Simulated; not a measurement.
Given:

BeSe:
```
BeSe
1.0
    0.00000     2.58091     2.58091
    2.58091     0.00000     2.58091
    2.58091     2.58091     0.00000
Se Be
1 1
Direct
  0.75000   0.75000   0.75000
  0.00000   0.00000   0.00000
```

This is the r²SCAN-relaxed structure.

Q: All from the unnamed program at the r²SCAN level (PAW), unless another level is named. Give the Bader charges.

A: Se -1.64, Be +1.64 e.

Q: What about the static dielectric constant ε0 (ions relaxed, cell fixed)?

A: 7.47.

Q: Give the Born charges (a third of the trace).

A: Se -1.63, Be +1.63 e.

Space group F-43m (zinc blende). The cell was relaxed with r²SCAN under the symmetry of its start; phonons on a q-mesh show no instability. Spin–orbit coupling is left out wherever it is not named.

Potentials: the later of the program's two PAW sets.
